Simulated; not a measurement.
KNbO₃:
```
CELL_PARAMETERS angstrom
      2.86842     1.65608     2.35462
     -2.86842     1.65608     2.35462
      0.00000    -3.31217     2.35462
ATOMIC_POSITIONS crystal
  K  0.98755 0.98755 0.98755
  Nb 0.50086 0.50086 0.50086
  O  0.96462 0.47022 0.47022
  O  0.47022 0.96462 0.47022
  O  0.47022 0.47022 0.96462
```

Relaxed with PBE. Special points in fractions of this cell's reciprocal vectors: Γ (0.000, 0.000, 0.000); T (0.500, 0.500, 0.500); H2 (0.504, 0.496, 0.500); H0 (0.500, -0.496, 0.496); L (0.500, 0.000, 0.000); S0 (0.498, -0.498, 0.000); S2 (0.502, 0.000, 0.498); F (0.500, 0.000, 0.500).

**Question.** List the band energies nearest the valence-band maximum at these points for DFT-PBE with PAW potentials.

**Answer.** In eV from the valence-band maximum; about four levels below and three above (degenerate sets whole), none deeper than 8.9 eV; points with the same levels are listed once.

```
k                     below           above
--  -----------------------  --------------
Γ   -1.29 -1.01 -1.01 -0.96  2.49 2.49 2.74
T    -3.51 -0.03 -0.03 0.00  5.04 5.37 5.37
L   -1.79 -1.42 -1.35 -0.97  2.65 4.27 4.48
S0  -1.37 -1.28 -1.27 -0.05  4.39 4.39 5.21
```

Space group R3m. This is a known low-temperature phase of the composition, computed here at zero pressure and temperature. The cell was relaxed with PBE under the symmetry of its start; whether a distortion lowers the energy is not shown. The run is not spin-polarised. Spin–orbit coupling is left out wherever it is not named.

Potentials: the later of the program's two PAW sets.
